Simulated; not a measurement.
How the vibrations of NbAu₂ change with volume

Method: DFT PBEsol, scalar-relativistic, plane waves, PAW. Plane waves to 420 eV; Γ-centred k mesh 12×12×16; Fermi-Dirac smearing of 0.15 eV. No spin polarisation. Phonons by linear response, acoustic sum rule imposed.

Relaxed structure:
```yaml
crystal:
  lattice:
    - [4.62169, 0.00000, 0.00000]
    - [-2.31085, 4.00250, 0.00000]
    - [0.00000, 0.00000, 2.73074]
  atoms:
    - { symbol: Nb, position: [0.00000, 0.00000, 0.00000] }
    - { symbol: Au, position: [0.33333, 0.66667, 0.50000] }
    - { symbol: Au, position: [0.66667, 0.33333, 0.50000] }
```

In a metal, frequencies depend on the k mesh and the smearing, soft modes most. Spin–orbit coupling is left out, which can shift energies with elements as heavy as these.

Cells at 0.98 and 1.02 times the equilibrium volume were relaxed in shape and atoms as far as symmetry leaves them free; γ = −d ln ν / d ln V, modes matched by rank.

**Question.** Give the optical frequencies at Γ (cm⁻¹) at the three volumes and the mode Grüneisen parameters.

**Answer.**
| 0.98 V | V | 1.02 V | γ | degeneracy |
| --- | --- | --- | --- | --- |
| 57 | 56 | 56 | 0.48 | 1 |
| 119 | 112 | 106 | 2.83 | 1 |
| 162 | 152 | 143 | 3.12 | 2 |
| 184 | 176 | 169 | 2.22 | 2 |

**Question.** What pressures hold the two strained cells, and what bulk modulus follows?

**Answer.** 4.37 GPa at 0.98 V and -3.86 GPa at 1.02 V, so B = −dP/d ln V ≈ 206 GPa.

Wall times, where recorded: PBEsol fixed-volume relaxation (2 runs, 3 atoms), 34 to 43 s each; PBEsol cell relaxation (3 atoms), 74 s; PBEsol phonon run (3 runs), 5.1 to 5.4 min each. They ran on one thread of Arm Neoverse V1 or Arm Neoverse V2. This isn't a like-for-like benchmark. The hosts were shared with other jobs. The program was a development build.
